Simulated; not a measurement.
# Li2TiS2O: Electrostatic potentials at the Li nuclei

Cell: a Materials Project structure (computed, not necessarily an observed phase).

```cif
data_Li2TiS2O
_symmetry_space_group_name_H-M 'P2_1/c'
_symmetry_Int_Tables_number 14
_cell_length_a 6.4680
_cell_length_b 12.6279
_cell_length_c 5.5501
_cell_angle_alpha 90.000
_cell_angle_beta 114.251
_cell_angle_gamma 90.000
loop_
_atom_site_label
_atom_site_type_symbol
_atom_site_symmetry_multiplicity
_atom_site_Wyckoff_symbol
_atom_site_fract_x
_atom_site_fract_y
_atom_site_fract_z
Li1 Li 4 e 0.7916 0.5576 0.1579
Li2 Li 4 e 0.5972 0.1376 0.0501
Ti Ti 4 e 0.9814 0.3194 0.1498
S13 S 4 e 0.7908 0.9506 0.1255
S14 S 4 e 0.6192 0.3579 0.0539
O O 4 e 0.9699 0.6939 0.1586
```

One atom of each set is listed.

All values are calculated (DFT, r2SCAN, plane waves and PAW, scalar-relativistic, 500 eV cutoff, Γ-centred 4×2×4 k-points, Fermi–Dirac smearing 0.02 eV), not measured.

The potential at a nucleus is that of all electrons and the other nuclei. A higher potential binds the core electrons more strongly, so differences between sites of one element are the initial-state part of core-level shifts.

(1) Rank the Li sites by the potential at the nucleus, lowest first, and give each against the lowest.
A. Li2: 5 S at 2.55–2.82 Å; also 1 O at 2.69 Å
B. Li1: 1 O at 2.07 Å, 5 S at 2.60–2.95 Å

Answers

(1) B (0.00 V), A (0.36 V).

The largest force is 0.3 eV/Å, so the atoms aren't at the calculated equilibrium and relaxing them would move these values.

Time and hardware: the run behind this (24 atoms in its input) took 79 s of wall time on one thread of Intel Xeon 6975P-C (Granite Rapids). Launch command: `dft run input.yaml --threads 1 --pin off --max-ram 2560MiB --backend cpu --events-out ev --progress --plain --runs-dir out`. The host was shared with other jobs. The program was a development build.
